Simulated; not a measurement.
SnS (zinc blende, F-43m) at seven volumes, the unnamed program at the LDA level (PAW), scaled uniformly. One row is withheld.

```csv
V (Å³/atom),P (GPa)
29.125,4.08
30.085,2.52
31.045,1.18
32.005,0.00
32.966,?
33.926,-2.07
34.886,-2.93
```

### Question
Fit the shown pressures and predict the withheld one.

### Answer
P = (3/2)B₀(x^(7/2) − x^(5/2))[1 + (3/4)(B′ − 4)(x − 1)] with x = (V₀/V)^(2/3). Least squares on the six rows gives V₀ = 31.985 Å³/atom, B₀ = 38.2 GPa, B′ = 2.82. At V = 32.966, x = 0.9801 and P = -1.11 GPa. The run itself gave -1.11 GPa.

The first step of the workflow began from a Materials Project structure, measured or hypothetical; the Crystallography Open Database copy checked does not list it. It is not the phase usual at ambient conditions (space group No. 62). Symmetry was held in the LDA relaxation. At this level the phase is mechanically unstable. Spin–orbit coupling is left out wherever it is not named.

Potentials: the later of the program's two PAW sets.
